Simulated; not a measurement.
A starting guess for MoRu$_{3}$:

```
CELL_PARAMETERS angstrom
      3.78395     0.00000     0.00000
      0.00000     3.78395     0.00000
      0.00000     0.00000     3.78395
ATOMIC_POSITIONS crystal
  Ru 0.00000 0.50000 0.50000
  Ru 0.50000 0.50000 0.00000
  Ru 0.50000 0.00000 0.50000
  Mo 0.00000 0.00000 0.00000
```

Q: What pressure does r²SCAN in a plane-wave PAW code find here?

A: 12.1 GPa.

Q: Cell and atoms are relaxed under the start's symmetry. What changes?

A: The volume grows by 3.6 % and the energy changes by -18 meV/atom; space group Pm-3m. Structure at the end of this first relaxation, on a coarse k-mesh:
```
CELL_PARAMETERS angstrom
      3.82825     0.00000     0.00000
      0.00000     3.82825     0.00000
      0.00000     0.00000     3.82825
ATOMIC_POSITIONS crystal
  Ru 0.00000 0.50000 0.50000
  Ru 0.50000 0.50000 0.00000
  Ru 0.50000 0.00000 0.50000
  Mo 0.00000 0.00000 0.00000
```

A made-up cell: these elements were put on the sites of a structure type; neither database checked (COD, Materials Project) lists it. Its standing as an ambient phase is unchecked. The cell was relaxed with r²SCAN under the symmetry of its start; whether a distortion lowers the energy is not shown. The run is not spin-polarised.

Potentials: the earlier of the program's two PAW sets. The files were generated under PBE; for other functionals the program regenerates the frozen cores, and for LDA and PBEsol the local potential too.
